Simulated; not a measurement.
**How far is this ZnCd2S3 from the hull?**

Computed with an electronic-structure code, DFT PBE, scalar-relativistic, plane waves, PAW. Settings: cutoff 420 eV, Γ-centred meshes spaced at most about 0.3 Å⁻¹ (2π included), Gaussian smearing. No spin polarisation.

The zero of energy is the elements' standard structures at the same level; no fitted shifts are applied.

All energies are static (0 K, no zero-point motion). The reference form of S is held partly by dispersion forces, which this level lacks.

The competitors are the elements and 9 reference phases of this chemical system (from databases or known types, among them Cd2S, CdS, CdS2, Zn3Cd, Zn3CdS4, ZnCd3S4, ZnCdS2, ZnS), relaxed at the same level; other known phases may be missing.

The candidate was reached from: Zn/Cd ordered on a cell of ZnS.

```yaml
crystal:
  lattice:
    - [4.06797, 0.00000, 0.00000]
    - [-2.03399, 3.52297, 0.00000]
    - [0.00000, 0.00000, 20.10306]
  atoms:
    - { symbol: Zn, position: [0.66667, 0.33333, 0.33325] }
    - { symbol: Zn, position: [0.33333, 0.66667, 0.83325] }
    - { symbol: Cd, position: [0.00000, 0.00000, 0.99712] }
    - { symbol: Cd, position: [0.00000, 0.00000, 0.49712] }
    - { symbol: Cd, position: [0.33333, 0.66667, 0.17164] }
    - { symbol: Cd, position: [0.66667, 0.33333, 0.67163] }
    - { symbol: S, position: [0.00000, 0.00000, 0.12397] }
    - { symbol: S, position: [0.00000, 0.00000, 0.62397] }
    - { symbol: S, position: [0.33333, 0.66667, 0.29898] }
    - { symbol: S, position: [0.66667, 0.33333, 0.79898] }
    - { symbol: S, position: [0.66667, 0.33333, 0.45005] }
    - { symbol: S, position: [0.33333, 0.66667, 0.95005] }
```

Question: Where does it stand against these competitors?

Answer: Not stable. Its formation energy is -0.686 eV/atom. The lowest competing mixture at this composition is this:

```json
{"phase": "CdS", "space group": "P6_3mc (No. 186)", "source": "COD", "share of atoms": "0.6667", "ΔE_f (eV/atom)": "-0.660"}
{"phase": "ZnS", "space group": "F-43m (No. 216)", "source": "COD", "share of atoms": "0.3333", "ΔE_f (eV/atom)": "-0.822"}
```

The mixture lies at -0.714 eV/atom, and the candidate lies 28 meV/atom above it. The candidate matches no cell in the subsets of the Crystallography Open Database and the Materials Project at hand. Such a margin is small enough for a metastable phase. Whether it is a true minimum wasn't tested by phonons.
